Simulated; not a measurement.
Given:

CaF2:
```
CaF2
1.0
    5.92739     0.00000     0.00000
    0.00000     3.56292     0.00000
    0.00000     0.00000     6.97163
Ca F
4 8
Direct
  0.24917   0.25000   0.88892
  0.75083   0.75000   0.11108
  0.25083   0.75000   0.38892
  0.74917   0.25000   0.61108
  0.47890   0.25000   0.16456
  0.52110   0.75000   0.83544
  0.02110   0.75000   0.66456
  0.97890   0.25000   0.33544
  0.64269   0.75000   0.42611
  0.35731   0.25000   0.57389
  0.85731   0.25000   0.92611
  0.14269   0.75000   0.07389
```

This is the r²SCAN-relaxed structure.

All from r²SCAN in a plane-wave PAW code, unless another level is named. Predict the Bader charges.

Ca +1.69, F -0.85 to -0.83 e.

Space group Pnma. The workflow started from a Materials Project entry (that database holds measured and hypothetical structures alike); the Crystallography Open Database copy checked does not list it. It is not the phase usual at ambient conditions (space group No. 225). The r²SCAN relaxation kept the symmetry of its start; whether a distortion lowers the energy is not shown.

Potentials: the later of the program's two PAW sets.
